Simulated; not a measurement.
LiF:
```yaml
crystal:
  lattice:
    - [3.08643, 0.00000, 0.00000]
    - [-1.54322, 2.67293, 0.00000]
    - [0.00000, 0.00000, 26.00000]
  atoms:
    - { symbol: Li, position: [0.33333, 0.66667, 0.50000] }
    - { symbol: F, position: [0.66667, 0.33333, 0.50000] }
```
Free-standing layer in the xy plane with vacuum along z and no interaction between images.

Relaxed with r²SCAN+D4.

Task: All from DFT-r²SCAN+D4 with PAW potentials, unless another level is named. Give the HSE06 gap on the r²SCAN+D4 cell.

Result: 8.65 eV.

Task: Predict the electron effective mass, in the valley at Γ.

Result: 0.94 mₑ.

Task: Predict the ionisation potential (Kohn–Sham).

Result: 8.36 eV.

Space group P-6m2 (flat honeycomb). The layer was typed in or built on a layer type; whether it exists free-standing was not checked. It is flat by the symmetry kept. The r²SCAN+D4 relaxation kept the symmetry of its start; its stability against distortions is not shown here.

Potentials: the later of the program's two PAW sets.
